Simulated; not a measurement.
YN (rock salt, space group No. 225) at seven volumes, plane-wave PAW PBE, scaled uniformly. One row is withheld.

```tsv
V (Å³/atom)	P (GPa)
13.432	?
13.875	11.24
14.317	5.18
14.760	0.00
15.203	-4.43
15.646	-8.21
16.089	-11.44
```

**Question.** Fit the shown pressures and predict the withheld one.

**Answer.** P = (3/2)B₀(x^(7/2) − x^(5/2))[1 + (3/4)(B′ − 4)(x − 1)] with x = (V₀/V)^(2/3). Least squares on the six rows gives V₀ = 14.760 Å³/atom, B₀ = 159 GPa, B′ = 4.26. At V = 13.432, x = 1.0649 and P = 18.33 GPa. The run itself gave 18.34 GPa.

Space group Fm-3m (rock salt). The cell was relaxed with PBE under the symmetry of its start. The run is not spin-polarised. The volume moved by 18 % from the start of the relaxation.

Potentials: the later of the program's two PAW sets.
